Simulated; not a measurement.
## Structure search for HoCoN2

Level of theory: DFT PBE, scalar-relativistic, plane waves, PAW, and for the lanthanide a 4f-in-core norm-conserving potential. Settings: cutoff 690 eV, Γ-centred meshes spaced at most about 0.3 Å⁻¹, and about 0.25 Å⁻¹ or finer for metals (2π included), Gaussian smearing. Spin is collinear in cells that carry moments; the others ran without spin or lost their moments.

The zero of energy is the elements' standard structures at the same level (N₂ as a molecule); no fitted shifts are applied.

These are static total energies at zero pressure. Larger cells and other orderings weren't all tried, so the list isn't exhaustive. Another magnetic order may lie lower.

Invented guesses were relaxed alike, and ends that match in structure, energy and magnetic state were merged. ΔE counts from the first row. Coordination counts N atoms around Co and Ho (those within 1.25 times the shortest such distance or 1.15 times the sum of covalent radii, 1.27 where that leaves under three). The ends were matched against large subsets of the Crystallography Open Database and the Materials Project, so a missing match doesn't prove that a structure is unreported.

| # | reached from | type and space group | atoms | Å³/atom | coordination | ΔE (meV/atom) | gap on mesh (eV) | moments | in databases |
| --- | --- | --- | --- | --- | --- | --- | --- | --- | --- |
| 1 | SrFeO2 type (P4/mmm) | P4/mmm (No. 123) | 8 | 11.4 | Ho 8, Co 4 | 0 | 0.00 | opposed, 1.2 μB | no match |
| 2 | SrFeO2 type (P4/mmm) | P4/mmm (No. 123) | 4 | 11.3 | Ho 8, Co 4 | 30 | 0.00 | none | no match |
| 3 | random cell | I4mm (No. 107) | 4 | 14.3 | Ho 4, Co 4 | 339 | 0.00 | parallel, 0.9 μB | no match |
| 4 | LiTiO2 type (P4/mmm) | P4/mmm (No. 123) | 4 | 11.8 | Ho 6, Co 6 | 386 | 0.00 | parallel, 1.9 μB | no match |

The lowest: Space group P4/mmm (No. 123), tetragonal, a = 3.735 Å, c = 3.270 Å. Ho has 8 N at 2.48 Å and 8 Co at 3.11 Å; Co is surrounded by 4 N at 1.87 Å and 8 Ho at 3.11 Å; N has 2 Co at 1.87 Å and 4 Ho at 2.48 Å. The opposed moments need a cell of 8 atoms. Its energy over the elements is −0.68 eV/atom. A negative formation energy is needed for stability but isn't enough: competing phases decide. An observed structure of this formula, if there is one, may be missing.

```cif
data_structure
_symmetry_space_group_name_H-M 'P4/mmm'
_symmetry_Int_Tables_number 123
_cell_length_a 3.7354
_cell_length_b 3.7354
_cell_length_c 3.2703
_cell_angle_alpha 90.000
_cell_angle_beta 90.000
_cell_angle_gamma 90.000
_cell_volume 45.63
loop_
_atom_site_label
_atom_site_type_symbol
_atom_site_symmetry_multiplicity
_atom_site_Wyckoff_symbol
_atom_site_fract_x
_atom_site_fract_y
_atom_site_fract_z
_atom_site_occupancy
Ho1 Ho 1 d 0.50000 0.50000 0.50000 1
Co1 Co 1 a 0.00000 0.00000 0.00000 1
N1 N 2 f 0.50000 0.00000 0.00000 1
```

The second: Space group P4/mmm (No. 123), tetragonal, a = 3.725 Å, c = 3.252 Å. Ho has 8 N at 2.47 Å and 8 Co at 3.10 Å; Co has 4 N at 1.86 Å and 8 Ho at 3.10 Å; N has 2 Co at 1.86 Å and 4 Ho at 2.47 Å. Counting N atoms around Co and Ho, the first and the second both have Ho 8, Co 4. The first is the arrangement of the second with opposed moments near 1.2 μB. Cells relaxed within their symmetry can be saddle points.

```
Ho Co N
1.0
     3.72474    0.00000    0.00000
     0.00000    3.72474    0.00000
     0.00000    0.00000    3.25177
Ho Co N
1 1 2
Direct
  0.50000 0.50000 0.50000
  0.00000 0.00000 0.00000
  0.50000 0.00000 0.00000
  0.00000 0.50000 0.00000
```

Some types were kept out of the candidates beforehand, so the set may lack a known form.

The lanthanide is trivalent by construction, without f bands, f moments or other valences. The reference runs of the other elements, and any phases without the lanthanide, used 420 eV, which shifts energies against them by under 10 meV/atom. The lanthanide's reference is the lowest of its hcp, dhcp and fcc cells.
